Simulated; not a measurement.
Monolayer TiN$_{4}$Si$_{2}$ (MA2Z4 (octahedral core, outer Z over the far inner Z)-type, P-3m1 in the vacuum cell, 7 atoms) under equal strain ε along x and y, atoms relaxed, r²SCAN+D4 (plane waves, PAW). Strained cells keep size and symmetry, so buckling is not allowed; words on stability below refer to the unstrained layer.

```
ε (%)  tension xx (N/m)  gap on the k-mesh (eV)
-----  ----------------  ----------------------
-4               -31.44                    0.52
-2                    ?                       ?
0                  0.01                    0.94
2                 12.21                    1.08
4                 22.33                    1.18
```

**Question.** Fit the shown tensions and predict the withheld one.

**Answer.** A parabola gives σ = -0.03 + 671.8ε + (-2830)ε² N/m, whose slope estimates C11 + C12. At ε = -0.02 that is -14.60 N/m. The run itself gave -14.48 N/m.

**Question.** Do the same for the gap, with a straight line.

**Answer.** E_g = 0.89 + (8.40)ε eV gives 0.72 eV. The run gave 0.75 eV.

The layer was typed in or built on a layer type; whether it exists free-standing was not checked. Symmetry was held in the r²SCAN+D4 relaxation; its stability against distortions is not shown here. No spin polarisation was allowed.

Potentials: the later of the program's two PAW sets.
